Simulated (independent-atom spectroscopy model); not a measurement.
# X-ray reflectivity of Ag / Ni / ZnSe / GaAs / Si

Model calculation of the specular X-ray reflectivity by Parratt recursion with Névot-Croce roughness and Henke factors; no beam divergence or background; θ is the grazing angle of incidence, not 2θ. Photon energy 10000 eV; layers from the top.

```
layer  density (g/cm³)  thickness (nm)  roughness of its top (nm)
   Ag            10.43            21.1                       0.92
   Ni              7.7            35.4                       0.42
 ZnSe              4.9            7.88                       0.68
 GaAs              4.8            18.1                       0.93
   Si             2.33       substrate                       0.69
```

(θ (°), log₁₀ R): (0.060, -0.01), (0.070, -0.01), (0.080, -0.01), (0.090, -0.02), (0.100, -0.02), (0.110, -0.02), (0.120, -0.02), (0.130, -0.02), (0.140, -0.03), (0.150, -0.03), (0.160, -0.03), (0.170, -0.03), (0.180, -0.03), (0.190, -0.04), (0.200, -0.04), (0.210, -0.04), (0.220, -0.05), (0.230, -0.05), (0.240, -0.05), (0.250, -0.06), (0.260, -0.06), (0.270, -0.07), (0.280, -0.08), (0.290, -0.08), (0.300, -0.09), (0.310, -0.11), (0.320, -0.13), (0.330, -0.16), (0.340, -0.20), (0.350, -0.28), (0.360, -0.39), (0.370, -0.59), (0.380, -0.87), (0.390, -1.01), (0.400, -1.06), (0.410, -1.07), (0.420, -1.08), (0.430, -1.08), (0.440, -1.15), (0.450, -1.36)

The reflectivity stays below one half from 0.36° on. Away from its ends the grid shows no minima deeper than 0.02 in log₁₀ R, and log₁₀ R is -1.4 at 0.45°.
